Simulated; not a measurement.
CaSnO$_{3}$ in space group Pnma (No. 62; Ca on 4c, Sn on 4b, O on 8d, O on 4c) at seven volumes, PBEsol (plane waves, PAW), shape and atoms relaxed at each. One row is withheld.

```csv
V (Å³/atom),P (GPa),gap on the k-mesh (eV)
11.242,17.98,3.46
11.613,11.02,3.16
11.984,?,?
12.354,0.00,2.61
12.725,-4.32,2.36
13.095,-7.99,2.13
13.466,-11.09,1.92
```

Q: Fit the shown pressures and predict the withheld one.

A: P = (3/2)B₀(x^(7/2) − x^(5/2))[1 + (3/4)(B′ − 4)(x − 1)] with x = (V₀/V)^(2/3). Least squares on the six rows gives V₀ = 12.354 Å³/atom, B₀ = 155 GPa, B′ = 4.34. At V = 11.984, x = 1.0205 and P = 5.03 GPa. The run itself gave 5.07 GPa.

Q: Do the same for the gap.

A: A parabola in y = ln(V/V₀) gives E_g = 2.61 + (-8.5)y + (6)y² eV; at y = -0.0304 that is 2.87 eV. The run gave 2.88 eV.

The first step of the workflow began from a Materials Project structure, measured or hypothetical; the Crystallography Open Database files this formula in space group No. 62, but the cells were not matched. Whether it is the stable phase at ambient conditions was not checked. The cell was relaxed with PBEsol under the symmetry of its start; whether a distortion lowers the energy is not shown. Scalar-relativistic: spin–orbit coupling is off unless named, which matters more the heavier the elements.

Potentials: the later of the program's two PAW sets.
